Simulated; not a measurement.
## Property card for SrZn$_{2}$As$_{2}$

SrZn₂As₂:
```
CELL_PARAMETERS angstrom
      4.21424     0.00000     0.00000
     -2.10712     3.64964     0.00000
      0.00000     0.00000     7.27101
ATOMIC_POSITIONS crystal
  Sr 0.00000 0.00000 0.00000
  Zn 0.66667 0.33333 0.37141
  Zn 0.33333 0.66667 0.62859
  As 0.66667 0.33333 0.72781
  As 0.33333 0.66667 0.27219
```

Space group P-3m1 (No. 164); conventional cell a = b = 4.214 Å, c = 7.271 Å, α = β = 90.00°, γ = 120.00°.

Method: plane-wave PAW r²SCAN. Geometry: relaxed at this level of theory. Other levels are named where they apply.

### Cell and energy

```
Item                 Result
---------------  ----------
Volume per atom    22.37 Å³
Density          5.47 g/cm³
```

### Electronic structure

```
Item                                                                                                       Value
------------------------------------------------  --------------------------------------------------------------
Band gap                                                                   0.72 eV (smallest direct gap 0.72 eV)
Valence-band maximum                                                                                        at Γ
Conduction-band minimum                           on the Γ–A line, 19 % of the way from Γ (2 equivalent valleys)
Electron effective mass                                                    0.11, 0.11, 4.2 mₑ (principal values)
Electron effective mass with spin–orbit coupling                           0.11, 0.11, 4.1 mₑ (principal values)
Hole effective mass, band 1 of 2 at the edge                                     0.45 along x, 0.56 along z (mₑ)
Hole effective mass, band 2 of 2 at the edge                                    0.073 along x, 0.56 along z (mₑ)
Hole effective mass with spin–orbit coupling                              0.12, 0.12, 0.54 mₑ (principal values)
HSE06 gap on the r²SCAN cell                                                                             1.16 eV
Gap with spin–orbit coupling                                                                             0.63 eV
```

### Mechanics

```
Item                                   Value
----------------------------------  --------
Bulk modulus (Birch–Murnaghan fit)  61.5 GPa
Pressure derivative B′                   4.3
```

### Charges

```
Property                               Result
-------------  ------------------------------
Bader charges  Sr +1.43, Zn +0.56, As -1.27 e
```

The workflow started from a Materials Project entry (that database holds measured and hypothetical structures alike); the Crystallography Open Database copy checked does not list it. Its standing as an ambient phase is unchecked. The r²SCAN relaxation kept the symmetry of its start; whether a distortion lowers the energy is not shown. Scalar-relativistic: spin–orbit coupling is off unless named, which matters more the heavier the elements.

Potentials: the later of the program's two PAW sets.
